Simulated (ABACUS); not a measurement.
Set-up for a self-consistent single point of BaTiO3 (P4mm, 5 atoms in the cell; from Materials Project mp-5986, changed as shown).

```xyz
5
Lattice="3.9106 0.0000 0.0000 0.0000 3.9106 0.0000 0.0000 0.0000 4.0206" Properties=species:S:1:pos:R:3 pbc="T T T"
Ba     1.9553     1.9553     2.3422
Ti     0.0000     0.0000     0.4022
O      0.0000     1.9553     0.2582
O      1.9553     0.0000     0.2582
O      0.0000     0.0000     2.2072
```

Level of theory: PBE, numerical atomic orbitals TZDP (confined pseudo-atomic orbitals with Gaussian additions; energy shift 0.003 Ry), PseudoDojo 0.5 standard norm-conserving PBE (tails mended) pseudopotentials in ABACUS.

ABACUS settings:

| setting | value |
|---|---|
| basis | TZDP numerical atomic orbitals, energy shift 0.003 Ry |
| KPT | Gamma 6 6 6 0 0 0 |
| basis_type | lcao |
| ecutwfc | 100 Ry |
| smearing_method | fd |
| smearing_sigma | 0.000734986 Ry |
| potentials | PseudoDojo 0.5 standard norm-conserving PBE (tails mended) |
| symmetry | 1 |
| ks_solver | genelpa |
| scf_nmax | 100 |
| scf_thr | 1.0e-06 |
| mixing_type | broyden |

Results:

| Quantity | Result |
|---|---|
| Number of valence electrons | 40 |
| Number of bands | 30 |
| Number of k-points after the program's reduction | 40 |
| Size of the basis | 128 |
| Number of SCF iterations | 12 |
| Free energy E − TS | -3735.4219 eV |
| Top of the valence band (on the code's own zero) | 11.23 eV |
| Gap on the k-point mesh | 1.90 eV |
| Pressure | 14.18 GPa |
| Largest force (vector length) | 0.693 eV/Å |

Forces (eV/Å):
```tsv
atom	Fx	Fy	Fz
Ba1	0.000	0.000	-0.082
Ti2	0.000	0.000	-0.463
O3	0.000	0.000	-0.074
O4	0.000	0.000	-0.074
O5	0.000	0.000	0.693
```

Stress (GPa, positive for compression):
```
14.25   0.00   0.00
 0.00  14.25   0.00
 0.00   0.00  14.05
```

Gaps are taken between levels on the mesh.

For comparison: a first run was changed to give this one (lattice scaled by 0.98), and from it to this one the free energy rises by 38.0 meV/atom, the pressure goes from 2.39 to 14.18 GPa, the largest force goes from under 0.1 to 0.69 eV/Å and the gap on the mesh goes from 1.777 to 1.902 eV.

The atom-centred basis is finite, which shifts total energies, pressures, gaps and forces against plane waves. The structure comes from a collection of computed structures, made at another level of theory; the collection holds predicted forms beside known ones.

Cost on one core: very roughly 110 core-seconds.

The atomic orbitals were generated for these runs; they are not ABACUS's published sets and were checked against plane waves on a few crystals only.

“Tails mended”: in these copies of the files the far tail of each local potential was reset to the Coulomb form.
